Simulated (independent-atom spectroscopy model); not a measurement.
# Nb₂O₅: photoelectron survey

Material: Nb₂O₅, density 4.6 g/cm³ (nominal value). Peak areas are calculated for a homogeneous solid (computed cross sections, dipole angular factors, TPP-2M paths, tabulated binding energies of the elements, no chemical shifts). The TPP-2M gap parameter is 3.4 eV. Listed are full shells bound by more than 14 eV, with kinetic energy above 150 eV and area above 1 % of the strongest (a doublet is listed only if both partners pass the cuts on binding and kinetic energy, and then whole if its stronger partner passes 1 %); Auger lines and the 2s levels of N, O and F are left out, and shallow levels are bands in real solids.

Conditions: photon energy 1253.6 eV, 45° between source and analyser.

```
binding energy (eV)  assignment  relative intensity
               30.8    Nb 4p3/2                14.0
               32.6    Nb 4p1/2                 7.2
               56.4       Nb 4s                 6.6
              202.3    Nb 3d5/2               100.0
              205.0    Nb 3d3/2                68.4
              360.6    Nb 3p3/2                80.2
              376.1    Nb 3p1/2                40.1
              466.6       Nb 3s                26.7
              532.0        O 1s                96.1
```

Question: How do the shares of the listed intensity compare with the atomic fractions?

Answer: Nb: 78.1 % of the intensity, 28.6 % of the atoms; O: 21.9 % of the intensity, 71.4 % of the atoms. Subshell cross sections and mean free paths differ from peak to peak.
